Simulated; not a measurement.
The relaxed structure here is a generated cell of Mo: the first start was made by placing the elements on the sites of a structure type, and the end was not matched to a known phase here, so it may be hypothetical. Known forms of Mo include space group No. 229.

A relaxed structure of Mo. Space group Pa-3 (No. 205). Computed with r2SCAN (plane waves to 500 eV, PAW, scalar-relativistic).

```xyz
8
Lattice="5.0500 0.0000 0.0000 0.0000 5.0500 0.0000 0.0000 0.0000 5.0500" Properties=species:S:1:pos:R:3 pbc="T T T"
Mo     0.7970     0.7970     0.7970
Mo     3.3220     1.7280     4.2530
Mo     4.2530     3.3220     1.7280
Mo     1.7280     4.2530     3.3220
Mo     4.2530     4.2530     4.2530
Mo     1.7280     3.3220     0.7970
Mo     0.7970     1.7280     3.3220
Mo     3.3220     0.7970     1.7280
```

```json
{
 "volume_per_atom": "16.10 Å³",
 "density": "9.90 g/cm³",
 "band_gap": "no gap (metallic)",
 "Density of states at the Fermi level": "about 0.50 states/eV/atom (0.05 eV Fermi–Dirac broadening, 9×9×9 k-mesh)",
 "shortest_distances": "Mo–Mo 2.69 Å",
 "k-mesh": "9×9×9"
}
```

Band energies at high-symmetry points (eV from the Fermi level; labels of this space group; no spin-orbit coupling), from −5 eV up to 2.0 eV:

```tsv
point	energies
Γ	-4.25 -4.25 -4.25 -3.84 -3.84 -3.84 -2.92 -2.92 -2.92 -2.84 -2.84 -2.84 -1.78 -1.78 -1.64 -1.41 -1.41 -1.41 -1.21 -1.21 -1.02 -0.95 -0.95 -0.95 0.64 0.64 0.64 0.90 0.90 0.90 1.83 1.83 1.83
X	-4.77 -4.77 -4.05 -4.05 -3.80 -3.80 -2.82 -2.82 -2.64 -2.64 -2.47 -2.47 -2.34 -2.34 -1.60 -1.60 -0.95 -0.95 -0.85 -0.85 -0.53 -0.53 0.22 0.22 1.07 1.07 1.31 1.31 1.42 1.42 1.49 1.49
M	-4.57 -4.57 -4.57 -4.57 -4.24 -4.24 -4.24 -4.24 -3.42 -3.42 -3.42 -3.42 -2.12 -2.12 -2.12 -2.12 -1.31 -1.31 -1.31 -1.31 -0.59 -0.59 -0.59 -0.59 0.28 0.28 0.28 0.28 1.83 1.83 1.83 1.83
R	-4.06 -4.06 -4.06 -4.06 -4.05 -4.05 -4.05 -4.05 -4.03 -4.03 -4.03 -4.03 -2.16 -2.16 -2.16 -2.16 -1.61 -1.61 -1.61 -1.61 -1.32 -1.32 -1.32 -1.32 1.71 1.71 1.71 1.71
X1	-4.77 -4.77 -4.05 -4.05 -3.80 -3.80 -2.82 -2.82 -2.64 -2.64 -2.47 -2.47 -2.34 -2.34 -1.60 -1.60 -0.95 -0.95 -0.85 -0.85 -0.53 -0.53 0.22 0.22 1.07 1.07 1.31 1.31 1.42 1.42 1.49 1.49
```

No spin polarisation in the result.

The run could not lose the symmetry of its start; a randomly shaken copy of 8 atoms returns to this structure.
